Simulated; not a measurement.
Is this MnC₅ stable against decomposition?

Theory: DFT PBE, scalar-relativistic, plane waves, PAW. Settings: cutoff 420 eV, Γ-centred meshes spaced at most about 0.3 Å⁻¹, and about 0.25 Å⁻¹ or finer for metals (2π included), Gaussian smearing. Spin is collinear.

The zero of energy is the elements' standard structures at the same level; no fitted shifts are applied.

Temperature and zero-point effects are left out. No dispersion correction is applied, so the spacing and binding between layers, chains or molecules are poorly described (MnC5 P6/mmm). The reference form of C is held partly by dispersion forces, which this level lacks. Another magnetic order may lie lower.

The competitors are the elements and 4 reference phases of this chemical system (from databases or known types: Mn23C6, Mn3C, Mn5C2, Mn7C3), relaxed at the same level; other known phases may be missing.

The candidate was reached from: GdCu5 type (P6/mmm).

```cif
data_structure
_symmetry_space_group_name_H-M 'P6/mmm'
_symmetry_Int_Tables_number 191
_cell_length_a 3.2651
_cell_length_b 3.2651
_cell_length_c 7.6873
_cell_angle_alpha 90.000
_cell_angle_beta 90.000
_cell_angle_gamma 120.000
_cell_volume 70.97
loop_
_atom_site_label
_atom_site_type_symbol
_atom_site_symmetry_multiplicity
_atom_site_Wyckoff_symbol
_atom_site_fract_x
_atom_site_fract_y
_atom_site_fract_z
_atom_site_occupancy
Mn1 Mn 1 a 0.00000 0.00000 0.00000 1
C1 C 3 g 0.50000 0.50000 0.50000 1
C2 C 2 c 0.66667 0.33333 0.00000 1
```

Problem. Is it stable, and against what?

Solution. Not stable. Its formation energy is 2.485 eV/atom. The lowest competing mixture at this composition is this:

| phase | space group | source | share of atoms | ΔE_f (eV/atom) |
| --- | --- | --- | --- | --- |
| C | - | element | 0.7899 | -0.0002 |
| Mn23C6 | Fm-3m (No. 225) | Materials Project | 0.2101 | -0.082 |

The lowest database cell of C (-0.0002) lies slightly below the reference, hence the non-zero entry.

The mixture lies at -0.017 eV/atom, and the candidate lies 2.50 eV/atom above it. The candidate matches no cell in the subsets of the Crystallography Open Database and the Materials Project at hand. A phase this far over the hull is unlikely to be made. It holds C–C nets (shortest 1.63 Å). It carries parallel moments up to 1.5 μB.
